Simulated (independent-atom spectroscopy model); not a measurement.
Model calculation of the refractive index n = 1 − δ + i β from Henke atomic scattering factors, independent atoms; the tables cover 30 eV to 30 keV.

The intended calculation: FeAsS, density 6.198 g/cm³, photon energy 2984.3 eV.

Question: This was typed. What does the program do?

```yaml
formula: FeAsS
density: 6.198   # g/cm3
photon_energy: 100000   # eV
```

Answer: It refuses the input: photon energy outside the tables. The typed 100000 eV is above 30 keV. The sound input gives δ = 1.314e-04 and β = 1.954e-05.
